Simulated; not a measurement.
CuCl:
```
CuCl
1.0
    0.00000     2.72411     2.72411
    2.72411     0.00000     2.72411
    2.72411     2.72411     0.00000
Cu Cl
1 1
Direct
  0.25000   0.25000   0.25000
  0.50000   0.50000   0.50000
```

Relaxed with HSE06. Special points in fractions of this cell's reciprocal vectors: Γ (0.000, 0.000, 0.000); X (0.500, 0.000, 0.500); U (0.625, 0.250, 0.625); K (0.375, 0.375, 0.750); L (0.500, 0.500, 0.500); W (0.500, 0.250, 0.750).

**Question.** List the band energies nearest the valence-band maximum at these points for the unnamed program at the HSE06 level (PAW).

**Answer.** In eV from the valence-band maximum; about four levels below and three above (degenerate sets whole), none deeper than 8.9 eV; … stands for higher levels left out; points with the same levels are listed once.

```
k                          below            above
-  -----------------------------  ---------------
Γ     -1.76 -1.76 0.00 0.00 0.00           2.35 …
X        -1.59 -1.53 -1.32 -1.32  5.08 6.41 10.65
U        -1.70 -1.56 -1.25 -1.06   5.97 7.10 9.85
L  -1.69 -1.69 -1.64 -0.63 -0.63      4.81 8.64 …
W        -1.85 -1.57 -1.41 -0.97   6.74 7.35 9.35
```

Space group F-43m (zinc blende). The cell was relaxed with HSE06 under the symmetry of its start. The run is not spin-polarised. The hybrid was solved on a coarse mesh, the path and, where they were found, the r²SCAN edge points; its band edges are the extreme levels among these.

Potentials: the later of the program's two PAW sets.
